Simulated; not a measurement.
RuN (zinc blende, F-43m), PBEsol (plane waves, PAW), all energies at zero smearing, with the estimated change up to a 700 eV cutoff added, with one set of potentials and settings (totals compare only within such a set). Cell of 2 atoms (1 Ru, 1 N): -6194.648 eV.

```tsv
element	reference phase	E (eV/atom)
Ru	P6_3/mmc, 2 atoms in the cell	-5816.5026
N	P2_13, 8 atoms in the cell	-378.4882
```

Formation energy per atom, worked out: (-6194.648 − 1×(-5816.5026) − 1×(-378.4882))/2 = 0.171 eV/atom (17 kJ per mol of atoms), at 0 K, without zero-point energy or fitted corrections.

The first step of the workflow began from a Materials Project structure, measured or hypothetical; the Crystallography Open Database copy checked does not list it. Whether it is the stable phase at ambient conditions was not checked. The PBEsol relaxation kept the symmetry of its start; its stability against distortions is not shown here. The run is not spin-polarised. Its formation energy is positive at this level, so the cell may be metastable or incomplete. The references are the lowest solids computed at this level, not always the standard phases (solids in place of the gases).

Potentials: the later of the program's two PAW sets.
